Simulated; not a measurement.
A generator proposed this cell of Ta₂N₂O.

```
Ta N O
1.0
    -1.63058    1.63058    5.42137
     1.63058   -1.63058    5.42137
     1.63058    1.63058   -5.42137
Ta N O
2 2 1
Direct
  0.15000 0.15000 0.00000
  0.85000 0.85000 0.00000
  0.75000 0.25000 0.50000
  0.25000 0.75000 0.50000
  0.50000 0.50000 0.00000
```

These are results of an electronic-structure code, DFT PBE, scalar-relativistic, plane waves, PAW, not measurements. Cutoff 420 eV; k points 8×8×8 on the computed 5-atom cell (Γ-centred); Gaussian smearing, width 0.10 eV; no spin polarisation.

Formation energies are uncorrected and refer to the elements' standard structures at the same level (N₂, O₂ as molecules).

Question: Estimate its pressure, forces and energy as it stands.

Answer: The pressure is 27.5 GPa (the mean over three directions, positive in compression), the largest force is 5.59 eV/Å, and the energy is −0.38 eV/atom against the elements. The shortest distance is 1.96 Å.

Question: How much does it gain on relaxing, and where does it end?

Answer: Relaxing gains about 0.41 eV/atom (the start's value is from the coarse mesh, so the gain is rough) in 13 ionic steps and ends at −0.79 eV/atom on the finer mesh. The symmetry stays I4/mmm (No. 139). The volume per atom grows by 4.9 %, from 11.5 to 12.1 Å³. The shortest distance goes from 1.96 Å (Ta–N) to 2.04 Å (Ta–N). The ratio c/a of the conventional cell changes by a factor of 0.83. Conventional cell: a = 3.527 Å, c = 9.722 Å. Around Ta lie 4 N at 2.04 Å, 1 Ta at 2.79 Å, 4 O at 2.86 Å, 4 Ta at 3.24 Å and 1 O at 3.46 Å; N has 4 Ta at 2.04 Å, 4 N at 2.49 Å and 4 O at 3.00 Å; around O lie 8 Ta at 2.86 Å and 8 N at 3.00 Å.

The last run used a 14×14×14 mesh for its 5-atom cell and Gaussian smearing of 0.10 eV. Spin–orbit coupling, which can matter for Ta, is left out. The relaxation can't lower the symmetry of the start. Symmetry constrained the relaxation, so the result can be a saddle point. Another cell of Ta2N2O relaxed alike, in P-3m1, lies 0.49 eV/atom lower, so this cell isn't the stable form at this level.

Wall time of the runs with 5 atoms in the input, where recorded: PBE single point (3 runs), 5.3 to 22 s each; PBE cell relaxation (3 runs), 47 s to 1.9 min each. They ran on one thread of Arm Neoverse V2. Launch command: `dft run input.yaml --threads 1 --pin off --max-ram 2560MiB --backend cpu --events-out ev --progress --plain --runs-dir out`. Each time covers all that its run computed. The hosts were shared, and the program was a development build.
